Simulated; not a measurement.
Here is the system:

SnSe:
```yaml
crystal:
  lattice:
    - [0.00000, 3.00747, 3.00747]
    - [3.00747, 0.00000, 3.00747]
    - [3.00747, 3.00747, 0.00000]
  atoms:
    - { symbol: Sn, position: [0.00000, 0.00000, 0.00000] }
    - { symbol: Se, position: [0.50000, 0.50000, 0.50000] }
```

This is the r²SCAN-relaxed structure.

All from plane-wave PAW r²SCAN, unless another level is named. Give the electronic character.

no gap, with almost no states at the Fermi level (zero-gap or semimetallic).

Predict the gap with spin–orbit coupling.

about 0.23 eV on the mesh and path.

Next, the smallest HSE06 gap at the points of a 6×6×6 mesh, on the r²SCAN cell and without spin–orbit coupling?

0.41 eV, at L. So coarse a mesh can miss a band crossing between its points, so this doesn't show that HSE06 opens a true gap.

Space group Fm-3m (rock salt). The first step of the workflow began from a Materials Project structure, measured or hypothetical; the Crystallography Open Database files this formula in space group No. 225, but the cells were not matched. It is not the phase usual at ambient conditions (space group No. 62). The cell was relaxed with r²SCAN under the symmetry of its start; whether a distortion lowers the energy is not shown. Scalar-relativistic: spin–orbit coupling is off unless named, which matters more the heavier the elements.

Potentials: the later of the program's two PAW sets.
